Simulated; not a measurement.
Ta3N4 and its competing phases

Level of theory: DFT PBE, scalar-relativistic, plane waves, PAW. All cells share a 420 eV cutoff and Γ-centred k meshes spaced at most about 0.3 Å⁻¹ (about 0.25 or finer for metals, 2π included). No spin polarisation.

Formation energies are uncorrected and refer to the elements' standard structures at the same level (N₂ as a molecule).

Temperature and zero-point effects are left out. Spin–orbit coupling, which can matter for Ta, is left out. A magnetic state wasn't ruled out in cells without spin, among them Ta3N4 P-43m.

The competitors are the elements and 4 reference phases of this chemical system (from databases or known types: Ta2N, Ta3N5, Ta5N6, TaN), relaxed at the same level; other known phases may be missing.

The candidate was reached from: Si3As4 type (P-43m).

```
Ta N
1.0
     4.68715    0.00000    0.00000
     0.00000    4.68715    0.00000
     0.00000    0.00000    4.68715
Ta N
3 4
Direct
  0.00000 0.00000 0.50000
  0.50000 0.00000 0.00000
  0.00000 0.50000 0.00000
  0.75761 0.24239 0.24239
  0.24239 0.75761 0.24239
  0.24239 0.24239 0.75761
  0.75761 0.75761 0.75761
```

The lowest competing mixture at this composition:

| phase | space group | source | share of atoms | ΔE_f (eV/atom) |
| --- | --- | --- | --- | --- |
| TaN | P-62m (No. 189) | Materials Project | 0.4286 | -1.164 |
| Ta3N5 | Cmcm (No. 63) | Materials Project | 0.5714 | -1.039 |

Question: What are the hull's energy here, the candidate's formation energy and its margin?

Answer: The hull lies at -1.093 eV/atom, the weighted sum of the last column. The candidate has -0.617 eV/atom, which is 0.48 eV/atom above it (0.47 eV/atom from unrounded values). The candidate matches no cell in the subsets of the Crystallography Open Database and the Materials Project at hand. The margin is far too high for a likely synthesis.
